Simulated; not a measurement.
# Run, AsRu

The input, for the program (plane waves, PAW):

```yaml
crystal:
  lattice:
    - [0.0, 2.650977, 2.650977]
    - [2.650977, 0.0, 2.650977]
    - [2.650977, 2.650977, 0.0]
  atoms:
    - { symbol: Ru, position: [0.0, 0.0, 0.0] }
    - { symbol: As, position: [0.5, 0.5, 0.5] }
  symmetry: { tolerance: 0.0003 }
kpoints:
  mp_grid: { grid: [4, 4, 4], shift: [0, 0, 0] }
magnetization:
  spin_polarized: false
scf:
  occupations: { method: fermi_dirac }
hamiltonian:
  pseudopotentials: { kind: paw }
  xc: hse06
basis:
  ecutwfc: 420
  fft_grid_basis: typed
output:
  forces: true
  stress: true
  eigenvalues: true
  bader: true
  populations: true
  elf: true
  write_potential: true
  volumetric_format: npy
  dos:
    e_range: [-12, 8]
    de: 0.05
    projected: { site_lists: { As: [As], Ru: [Ru] } }
```

Parts of the output:

```
Free energy (F): -10736.6965 eV
Frozen-core exchange: fock
Harris-Foulkes:  -10736.6965 eV  (|F-HF|=9.86e-10)
Internal energy: -10736.6189 eV  (E = F + TS)
E sigma→0 (E₀):  -10736.6577 eV
Entropy (-TS):   -0.0776 eV (-38.784 meV/atom)
Fermi energy:    13.6347 eV
--- Per-component energies (eV) ---
  E_band       = -445.8866
  E_kinetic    = 614.6723
  E_local      = -3158.3922  (includes V_loc(G=0)·N_el)
  E_nonlocal   = -324.2030
  E_hartree    = 1404.0973
  E_xc         = -213.8927
  E_vxc        = -250.0672  (∫ρ·V_xc dr)
  E_exx        = -115.5422  (= α·E_x^exact, valence–valence)
  E_paw        = -5237.0722  (= ΣΔE_a)
  E_vpaw       = 94.9953  (= ΣTr[D̂ρ^β])
  E_aug_tail   = -0.0002  (compensation charges beyond the density's cutoff)
  E_ewald      = -3705.0355
  E_core_change = -1.2506  (= ΣΔE_core)
  E_smearing   = -0.0776  (= −TS)
--- Stress (GPa, compression-positive) ---
      -21.7693       0.0000       0.0000
        0.0000     -21.7693       0.0000
        0.0000       0.0000     -21.7693
  P = ⅓ Tr σ = -21.7693 GPa (-217.693 kbar)
--- Bader charges: 2 sites ---
  site symbol  charge [e]  shift [e]
     0     Ru      0.1707     0.0005
     1     As     -0.1707     0.0005
```

Origin: a known structure type with other elements, at an estimated volume, so it need not be a known compound. Caveats: the exchange threshold is loose for a stress; the SCF threshold is loose for a stress; many states at the Fermi level without spin polarisation, so a magnetic state may lie lower; hybrid functional on a coarse k mesh; atoms or cell far from equilibrium.

Cost: the run behind this (2 atoms in its input) took 15 s (wall time) on 2 threads (processor not recorded). The program was a development build.
